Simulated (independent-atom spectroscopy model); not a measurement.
X-ray reflectivity of AlN / Si

Model calculation of the specular X-ray reflectivity by Parratt recursion with Névot-Croce roughness and Henke factors; no beam divergence or background; θ is the grazing angle of incidence, not 2θ. Photon energy 10000 eV; layers from the top.

| layer | density (g/cm³) | thickness (nm) | roughness of its top (nm) |
| --- | --- | --- | --- |
| AlN | 2.83 | 16.7 | 0.21 |
| Si | 2.33 | substrate | 0.71 |

(θ (°), log₁₀ R): (0.100, 0.00), (0.150, -0.01), (0.200, -0.37), (0.250, -1.25), (0.300, -1.88), (0.350, -1.97), (0.400, -2.26), (0.450, -2.69), (0.500, -2.84), (0.550, -2.87), (0.600, -3.08), (0.650, -3.38), (0.700, -3.47), (0.750, -3.47), (0.800, -3.62), (0.850, -3.85), (0.900, -3.94), (0.950, -3.94), (1.000, -4.04), (1.050, -4.22), (1.100, -4.32), (1.150, -4.33), (1.200, -4.39), (1.250, -4.53), (1.300, -4.63), (1.350, -4.66), (1.400, -4.70), (1.450, -4.81), (1.500, -4.90), (1.550, -4.94), (1.600, -4.99), (1.650, -5.07), (1.700, -5.15), (1.750, -5.20), (1.800, -5.24), (1.850, -5.31), (1.900, -5.38), (1.950, -5.43), (2.000, -5.48), (2.050, -5.53)

The reflectivity stays below one half from 0.2° on. Away from its ends the grid shows no minima deeper than 0.02 in log₁₀ R, and log₁₀ R is -5.5 at 2.05°.
